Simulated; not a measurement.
Relaxed CaTiO₃ (cubic perovskite):

```
CELL_PARAMETERS angstrom
      3.84142     0.00000     0.00000
      0.00000     3.84142     0.00000
      0.00000     0.00000     3.84142
ATOMIC_POSITIONS crystal
  Ca 0.00000 0.00000 0.00000
  Ti 0.50000 0.50000 0.50000
  O  0.00000 0.50000 0.50000
  O  0.50000 0.50000 0.00000
  O  0.50000 0.00000 0.50000
```

Two-dimensional scan of atom 5 (O, nearest neighbour Ti at 1.921 Å; its periodic images, 3.8 Å or more away, move with it): u runs along (0.707, 0.707, 0.000), v along (0.000, 0.000, 1.000) (Cartesian). Cell and other atoms are fixed.

Level of theory: PBEsol (plane waves to 420 eV, PAW, scalar-relativistic). k mesh 7×7×7 (Γ-centred), Fermi-Dirac smearing 0.05 eV. E stands for the smeared free energy. Points where atoms come too close for the PAW data are left out (x in tables, blank in figures). CaTiO3 is run without spin polarisation. CaTiO3 was relaxed with its symmetry unable to fall. The PAW data are the program's earlier set. This is a high-temperature form of CaTiO3. The zero of ΔE is the undisplaced structure. Axes are in Å.

**Question.** Predict the ΔE (meV/cell) at all points of the grid u = -0.630, -0.315, 0.000, 0.315, 0.630 by v = -0.630, -0.315, 0.000, 0.315, 0.630.

**Answer.** ΔE (meV/cell), with u across and v down:

```
v \ u   -0.630  -0.315  0.000  0.315  0.630
------  ------  ------  -----  -----  -----
-0.630       x    1214    716   1214      x
-0.315       x     622    144    622      x
0.000        x     497      0    497      x
0.315        x     622    144    622      x
0.630        x    1214    716   1214      x
```

(For displaced atoms, the force is minus the slope of the energy, and its curvature is a force constant, which sets phonon frequencies.)
